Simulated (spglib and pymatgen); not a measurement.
A powder of Al4C3 is trigonal.

Simulated powder pattern, Cu Kα, λ = 1.54184 Å (kinematic, ideal powder, no thermal factors, no anomalous dispersion; the 18 strongest lines at most, above 1 %, up to 2θ = 90°):

```
2θ (°)  I/Imax (%)
------  ----------
21.40          8.8
31.19           40
31.82           89
35.96           57
40.22          100
42.71          9.2
43.59           42
48.25           20
51.27           14
55.11           93
61.18           30
65.06          9.8
67.57           11
70.40           19
72.30           10
72.76           52
80.44           11
86.90           11
```

Task: Assign Miller indices and find the cell.

Result: Centring R, a = 3.333 Å, b = 3.333 Å, c = 24.916 Å, α = 90.00°, β = 90.00°, γ = 120.00°. Lines: 21.40° (0006), 31.19° (1 0 -1 1), 31.82° (0 1 -1 2), 35.96° (0 1 -1 5), 40.22° (1 0 -1 7), 42.71° (0 1 -1 8), 43.59° (0 0 0 12), 48.25° (1 0 -1 10), 51.27° (0 1 -1 11), 55.11° (1 1 -2 0), 61.18° (0 1 -1 14), 65.06° (2 0 -2 2), 67.57° (2 0 -2 5), 70.40° (0 2 -2 7), 72.30° (0 1 -1 17), 72.76° (1 1 -2 12), 80.44° (1 0 -1 19), 86.90° (2 0 -2 14). The structure behind the pattern has space group R-3m, hexagonal axes (No. 166); the lines alone need not fix it.

The structure is the DFT-relaxed one (GGA, GGA+U or r2SCAN) of Materials Project entry mp-1591. (spglib and pymatgen; tolerance 0.01 Å.)
